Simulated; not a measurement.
**CmAg in the CsCl-type structure**

Level of theory: DFT, PBEsol, scalar-relativistic, collinear spin; plane waves to 420 eV with PAW datasets, Γ-centred 10×10×10 mesh, 0.05 eV Gaussian smearing. The datasets are the program's generated set soft_2.

```
CELL_PARAMETERS angstrom
3.61867 0.00000 0.00000
0.00000 3.61867 0.00000
0.00000 0.00000 3.61867
ATOMIC_POSITIONS crystal
Cm 0.00000 0.00000 0.00000
Ag 0.50000 0.50000 0.50000
```

This is a trial structure made by placing the elements on a prototype's sites, so it needn't be the stable form.

Magnetic state: ferromagnetic, site spin moments Cm 6.74 μB.

Path: Γ–X–M–Γ–R–X | R–M, with Γ = (0.000, 0.000, 0.000), X = (0.000, 0.500, 0.000), M = (0.500, 0.500, 0.000), R = (0.500, 0.500, 0.500) in reciprocal vectors of the calculation's cell.

Q: Is it a metal or an insulator, and if it has a gap, where are the band edges on this path?

A: A metal: bands cross the Fermi level.

Bands as a text map, energy in eV from the Fermi level (dashes), each leg drawn with the same width, + spin up, o spin down, # both:
```
  5.57 |  +  +    oo     o  o     ++ +o  o      o o  
  5.14 |++#+++++    oo oo   ++    o   o+   +    ++ o 
  4.71 | +      ++   ooo  +#  #o        o +   +o    o
  4.29 |   o      ++o   o+  +    ooo  +o +        +  
  3.86 |  +        o+++++ooo  + o + oo  +o  ooo+   ++
  3.43 |    o     o ++ +   +   #  ++   ++      +o    
  3.00 |   + o   o +    ++#      #   +  o+o   +      
  2.57 |    + oooooooo ooo +    #   +  +   o++   o   
  2.14 |     +    +oooooo      + +       oo     + ooo
  1.71 |      +++##+   ++o#     #       +o++      oo 
  1.29 |oooo   oooo#####++oooooo oo   ooo #o    o# +#
  0.86 |oooooooooo#oooooo##ooooo#oooooooo#oooooooo#oo
  0.43 |++##     ooooo+oooo##+##ooo   oo##     oooo++
  0.00 |--++#+--++---#o#--#+-----#-o-o-o--+---o--#ooo
 -0.43 |     o++    o   o#        o o  +   +oo  #    
 -0.86 |     +      +   +         +o  o#       o     
 -1.29 |      #    #                oo+ o   ooo+     
 -1.71 |       ## o                #+#  + +#++#o     
 -2.14 |         ###oooo          o+ +####o   ++#oooo
 -2.57 |    +++++#++++++#+++   ++ +      +++     ++++
 -3.00 |++++++++#++++++++++++++++#++++++++#++++++++++
 -3.43 |      +#+++++  ++o       ++++++++++#+++++    
 -3.86 |      o++        +      o          +         
 -4.29 |     o+     ####  o     +  ####     #########
 -4.71 |############    ########o##ooo######ooo#o    
 -5.14 |   ################o   o####+#######++#######
 -5.57 |#####++++++#############+      ++ ++     ####
 -6.00 |  o+               o   +                     
        Γ      X      M      Γ      R      XR       M
```

Without a U the 5f levels of Cm lie too near the Fermi level, so their share of the states there, and what hangs on it, is overstated. Spin–orbit coupling, which matters for such heavy elements, is left out. The run wasn't fully tested for a lower electronic state. Site moments are of spin, integrated over atomic spheres. Only parallel moments were tried, so the real magnetic order may be another.

Run time: the run behind this (2 atoms in its input, 2 SCF iterations) took 13 s of wall time on 4 threads (processor not recorded). The program was a development build.
